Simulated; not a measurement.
A starting guess for ZrO:

```yaml
crystal:
  lattice:
    - [5.31000, 0.00000, 0.00000]
    - [-2.65500, 4.59859, 0.00000]
    - [0.00000, 0.00000, 3.20000]
  atoms:
    - { symbol: Zr, position: [0.00000, 0.00000, 0.00000] }
    - { symbol: Zr, position: [0.33333, 0.66667, 0.50000] }
    - { symbol: Zr, position: [0.66667, 0.33333, 0.50000] }
    - { symbol: O, position: [0.39239, 0.00000, 0.00000] }
    - { symbol: O, position: [0.60761, 0.60761, 0.00000] }
    - { symbol: O, position: [0.00000, 0.39239, 0.00000] }
```

### Question
What pressure and largest force component does PBE in a plane-wave PAW code find here?

### Answer
1.8 GPa and 0.88 eV/Å.

### Question
Cell and atoms are relaxed under the start's symmetry. What changes?

### Answer
The volume grows by 0.0 % and the energy changes by -14 meV/atom; space group P-62m. Structure at the end of this first relaxation, on a coarse k-mesh:
```yaml
crystal:
  lattice:
    - [5.31606, 0.00000, 0.00000]
    - [-2.65803, 4.60384, 0.00000]
    - [0.00000, 0.00000, 3.19342]
  atoms:
    - { symbol: Zr, position: [0.00000, 0.00000, 0.00000] }
    - { symbol: Zr, position: [0.33333, 0.66667, 0.50000] }
    - { symbol: Zr, position: [0.66667, 0.33333, 0.50000] }
    - { symbol: O, position: [0.40491, 0.00000, 0.00000] }
    - { symbol: O, position: [0.59509, 0.59509, 0.00000] }
    - { symbol: O, position: [0.00000, 0.40491, 0.00000] }
```

The start of the workflow was typed in or built on a structure type; neither database checked (COD, Materials Project) lists it. COD files the formula under space group No. 225, so this cell is another polymorph or a model. Its standing as an ambient phase is unchecked. The PBE relaxation kept the symmetry of its start; its stability against distortions is not shown here. The run is not spin-polarised.

Potentials: the earlier of the program's two PAW sets.
